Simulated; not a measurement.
## Two states of MnSb

```yaml
crystal:
  lattice:
    - [5.60914, 2.80457, 2.80457]
    - [2.80457, 5.60914, 2.80457]
    - [2.80457, 2.80457, 5.60914]
  atoms:
    - { symbol: Mn, position: [0.00000, 0.00000, 0.00000] }
    - { symbol: Mn, position: [0.50000, 0.50000, 0.50000] }
    - { symbol: Sb, position: [0.25000, 0.25000, 0.25000] }
    - { symbol: Sb, position: [0.75000, 0.75000, 0.75000] }
```

Level: r2SCAN; 500 eV; 6×6×6 Γ-centred mesh; fermi-dirac occupations (width 0.1 eV); the program, fixed geometry.

State A: no moments (no spin polarisation). State B: Mn1 up, Mn2 up (collinear spin).

Which state is lower, and how do they differ?

State B is lower by 1434.0 meV an atom at zero smearing; in free energy at this smearing B lies -1384.6 meV an atom from A.

| state | free energy (meV/atom) | largest moment in a small sphere (μB) | net moment (μB/cell) | gap on mesh (eV) | pressure (GPa) | largest force (eV/Å) |
| --- | --- | --- | --- | --- | --- | --- |
| A | 1384.6 | 0.00 | 0.00 | metal | -15.4 | 0.00 |
| B | 0.0 | 4.11 | 8.00 | metal | 0.8 | 0.00 |

Origin: a known structure type with other elements, at an estimated volume, so it need not be a known compound. Caveats: the k mesh is coarse if the cell is a metal.

Cost: of two timed runs behind this (inputs of 4 atoms), the shorter needed 54 s of wall time and the longer 1.9 min, on one thread (processor not recorded). The program was a development build.
